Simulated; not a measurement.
Input file for the program:

Input:
```yaml
crystal:
  lattice:
    - [4.5460589386, 0.0, 0.0]
    - [0.0, 5.5138739906, 0.0]
    - [0.0, 0.0, 4.8946161775]
  atoms:
    - { symbol: Ti, position: [0.5, 0.6758204666, 0.75] }
    - { symbol: Ti, position: [0.5, 0.3241795334, 0.25] }
    - { symbol: Ti, position: [0.0, 0.8241795334, 0.25] }
    - { symbol: Ti, position: [0.0, 0.1758204666, 0.75] }
    - { symbol: O, position: [0.728869552, 0.6181592098, 0.0808436131] }
    - { symbol: O, position: [0.271130448, 0.3818407902, 0.9191563869] }
    - { symbol: O, position: [0.771130448, 0.8818407902, 0.5808436131] }
    - { symbol: O, position: [0.228869552, 0.1181592098, 0.4191563869] }
    - { symbol: O, position: [0.228869552, 0.8818407902, 0.9191563869] }
    - { symbol: O, position: [0.771130448, 0.1181592098, 0.0808436131] }
    - { symbol: O, position: [0.271130448, 0.6181592098, 0.4191563869] }
    - { symbol: O, position: [0.728869552, 0.3818407902, 0.5808436131] }
kpoints:
  mp_grid: { grid: [6, 5, 6] }
  band_path:
    path:
      - [[0.0, 0.0, 0.0], [0.5, 0.0, 0.0], [0.5, 0.5, 0.0], [0.0, 0.5, 0.0], [0.0, 0.0, 0.0], [0.0, 0.0, 0.5], [0.5, 0.0, 0.5], [0.5, 0.5, 0.5], [0.0, 0.5, 0.5], [0.0, 0.0, 0.5]]  # Γ-X-S-Y-Γ-Z-U-R-T-Z
      - [[0.5, 0.0, 0.0], [0.5, 0.0, 0.5]]  # X-U
      - [[0.0, 0.5, 0.0], [0.0, 0.5, 0.5]]  # Y-T
      - [[0.5, 0.5, 0.0], [0.5, 0.5, 0.5]]  # S-R
      - [VBM, CBM]
    npoints: 9
hamiltonian:
  xc: r2scan
  pseudopotentials: { paw: { folder: ./paw }, kind: paw }
scf:
  n_extra_bands: 24
  convergence: { dr2_threshold: 0.0000000001 }
  occupations: { method: fixed }
checkpoint: { write: static.run }
output:
  forces: true
  stress: true
  eigenvalues: true
  cutoff_correction: 700 eV
  dos:
    e_range: [-15.0, 12.0]
    de: 0.05
    nscf_kmesh: { grid: [9, 8, 9] }
    projected: { site_lists: { cell: [O, Ti] } }
```

Output (shortened):

```
Pseudopotential: Ti, paw, valence charge 12
Pseudopotential: O, paw, valence charge 6
Functional definition: r2SCAN
Crystal: 12 atoms, lattice volume = 122.690 Å³
Basis set: ecut = 500 eV, 3109 PW (Γ), exchange–correlation on 144×180×144 points (64 copies of the dense FFT grid, shifted against one another)
Bands: 72, of which v1, the nominal top of the filled ones, is band 48 counted from 1 (47 counted from 0)
Symmetry: 8 space group operations
Space group: Pbcn (ITA 60), of the structure as read, at distance tolerance 5.0e-5 Å
k-points: 48 of 180
SCF iter   1: F=—  HF=-14584.872598 eV  |F-HF|=—  |Δ(HF+E_count)|=         —  Δρ=8.10e-2  dr2=7.92e0  dr2_τ=1.39e0  ethr=3.10e-3  ⟨swp⟩=4.0  Hψ=9784  notcnv=0  defer=881
preconditioner: auto → Resta (q_TF=auto, 2.619 Å⁻¹)
SCF iter   2: F=—  HF=-14585.036098 eV  |F-HF|=—  |Δ(HF+E_count)|=   1.63e-1  Δρ=4.44e-2  dr2=1.46e0  dr2_τ=3.72e-1  ethr=3.10e-3  ⟨swp⟩=2.0  Hψ=5792  notcnv=0  defer=880
SCF iter   3: F=—  HF=-14585.149844 eV  |F-HF|=—  |Δ(HF+E_count)|=   1.14e-1  Δρ=2.38e-2  dr2=5.83e-1  dr2_τ=3.18e-2  ethr=1.52e-3  ⟨swp⟩=2.0  Hψ=4004  notcnv=0  defer=880
SCF iter   4: F=—  HF=-14585.229283 eV  |F-HF|=—  |Δ(HF+E_count)|=   7.94e-2  Δρ=5.32e-3  dr2=3.08e-2  dr2_τ=3.03e-3  ethr=6.07e-4  ⟨swp⟩=2.0  Hψ=4332  notcnv=0  defer=934
SCF iter   5: F=—  HF=-14585.229832 eV  |F-HF|=—  |Δ(HF+E_count)|=   5.49e-4  Δρ=1.27e-3  dr2=2.26e-3  dr2_τ=1.04e-4  ethr=3.20e-5  ⟨swp⟩=2.0  Hψ=3804  notcnv=0  defer=1048
SCF iter   6: F=—  HF=-14585.230096 eV  |F-HF|=—  |Δ(HF+E_count)|=   2.63e-4  Δρ=2.35e-4  dr2=6.62e-5  dr2_τ=6.90e-6  ethr=2.36e-6  ⟨swp⟩=2.0  Hψ=3855  notcnv=0  defer=1050
SCF iter   7: F=—  HF=-14585.230104 eV  |F-HF|=—  |Δ(HF+E_count)|=   8.49e-6  Δρ=3.02e-5  dr2=1.22e-6  dr2_τ=6.81e-8  ethr=6.90e-8  ⟨swp⟩=2.0  Hψ=4140  notcnv=0  defer=879
SCF iter   8: F=—  HF=-14585.230104 eV  |F-HF|=—  |Δ(HF+E_count)|=   3.72e-7  Δρ=5.56e-6  dr2=3.09e-8  dr2_τ=1.90e-9  ethr=1.27e-9  ⟨swp⟩=2.1  Hψ=4876  notcnv=0  defer=878
SCF iter  10: F=-14585.230104 eV  HF=-14585.230104 eV  |F-HF|=4.73e-11  |Δ(HF+E_count)|=  2.40e-10  Δρ=2.59e-7  dr2=7.12e-11  dr2_τ=5.62e-12  ethr=1.00e-12  ⟨swp⟩=11.3  Hψ=17506  notcnv=0
SCF 1 converged in 10 iterations: F = -14585.230104 eV  dr2 = 7.12e-11
NSCF: frozen V_eff on 64 k-points
NSCF: frozen V_eff on 64 k-points
NSCF: frozen V_eff on 64 k-points
NSCF: frozen V_eff on 64 k-points
NSCF: frozen V_eff on 34 k-points
NSCF: frozen V_eff on 24 k-points
NSCF: frozen V_eff on 50 k-points
NSCF: frozen V_eff on 19 k-points
NSCF: frozen V_eff on 7 k-points
NSCF: frozen V_eff on 122 k-points
NSCF: frozen V_eff on 125 k-points
SCF converged after 10 iterations
Free energy (F): -14585.230104 eV
Harris-Foulkes:  -14585.230104 eV  (|F-HF|=4.73e-11)
Internal energy: -14585.230104 eV  (E = F + TS)
E sigma→0 (E₀):  -14585.230104 eV
Estimated correction to a cutoff of 700 eV: -0.046536 eV
Fermi energy:    8.599354 eV
--- Per-component energies (eV) ---
  E_band       = -855.565736
  E_kinetic    = 2474.834305
  E_local      = -6175.546693  (includes V_loc(G=0)·N_el)
  E_nonlocal   = 636.202514
  E_hartree    = 2321.593608
  E_xc         = -1023.719898
  E_vxc        = -1470.936610  (∫ρ·V_xc dr)
  E_paw        = -5508.678870  (= ΣΔE_a)
  E_vpaw       = -1057.386829  (= ΣTr[D̂ρ^β])
  E_aug_tail   = 0.002079  (compensation charges beyond the density's cutoff)
  E_vtau       = 94.078151  (kinetic-family band-sum trace: ∫τ·v_τ [+ j·A + Jᵃ·Aᵃ] dr)
  E_ewald      = -7308.647794
  E_core_change = -1.269355  (= ΣΔE_core)
  E_smearing   =  0.000000  (= −TS)
  E_closure    =  0.000000  (closes the sum)
  Σ components = -14585.230104   (vs F -14585.230104, Δ=0.00e0)
  [band-id]    e_kinetic+e_local+e_nonlocal+2·e_hartree+e_vxc+e_vpaw+e_augmentation_tail+e_vtau = -855.565867   (vs E_band -855.565736, Δ=-1.31e-4)
--- Forces (eV/Å), atoms counted from 1 ---
  atom   1  Ti     0.00000000     0.00018177     0.00000000
  atom   2  Ti     0.00000000    -0.00018177     0.00000000
  atom   3  Ti     0.00000000    -0.00018177     0.00000000
  atom   4  Ti     0.00000000     0.00018177     0.00000000
  atom   5  O     -0.00050885    -0.00082330     0.00016152
  atom   6  O      0.00050885     0.00082330    -0.00016152
  atom   7  O      0.00050885     0.00082330     0.00016152
  atom   8  O     -0.00050885    -0.00082330    -0.00016152
  atom   9  O     -0.00050885     0.00082330    -0.00016152
  atom  10  O      0.00050885    -0.00082330     0.00016152
  atom  11  O      0.00050885    -0.00082330    -0.00016152
  atom  12  O     -0.00050885     0.00082330     0.00016152
  max |Σ_I F_I| component: 1.31e-17 eV/Å
--- Stress (GPa, compression-positive) ---
        0.012167       0.000000       0.000000
        0.000000       0.008648       0.000000
        0.000000       0.000000       0.002171
  P = ⅓ Tr σ = 0.0077 GPa (0.077 kbar)
--- Band table (eV; the first three rows and the last of 48) ---
  k-point 0: bands = ["-50.0027", "-49.9796", "-49.9736", "-49.9672", "-25.3896", "-25.3096", "-25.2882", "-25.2100", "-25.2076", "-25.1998", "-25.1755", "-25.1564", "-25.1038", "-25.0959", "-25.0739", "-25.0704", "-10.2296", "-9.0365", "-8.8815", "-8.6656", …
  k-point 1: bands = ["-50.0003", "-49.9792", "-49.9740", "-49.9696", "-25.3712", "-25.3262", "-25.2764", "-25.2679", "-25.1782", "-25.1750", "-25.1563", "-25.1504", "-25.1101", "-25.1057", "-25.0877", "-25.0782", "-10.1307", "-9.0369", "-8.9164", "-8.7888", …
  k-point 2: bands = ["-49.9939", "-49.9781", "-49.9761", "-49.9751", "-25.3463", "-25.3211", "-25.3172", "-25.2467", "-25.1849", "-25.1454", "-25.1430", "-25.1415", "-25.1204", "-25.1174", "-25.1155", "-25.0890", "-9.8576", "-9.1475", "-8.9575", "-8.8923", …
  k-point 47: bands = ["-49.9807", "-49.9807", "-49.9807", "-49.9807", "-25.3384", "-25.3384", "-25.3384", "-25.3384", "-25.1391", "-25.1391", "-25.1391", "-25.1391", "-25.0965", "-25.0965", "-25.0965", "-25.0965", "-9.1517", "-9.1517", "-9.1517", "-9.1517", …
```

Cost: very roughly 3.0 core-minutes on shared cores.

This is a known high-pressure phase of the composition, computed here at zero pressure and temperature. The cell was relaxed with r²SCAN under the symmetry of its start; of distortions, only those at the zone centre were tested. No spin polarisation was allowed.

Potentials: the earlier of the program's two PAW sets. The files were generated under PBE; for other functionals the program regenerates the frozen cores, and for LDA and PBEsol the local potential too.

The program is a plane-wave DFT code.
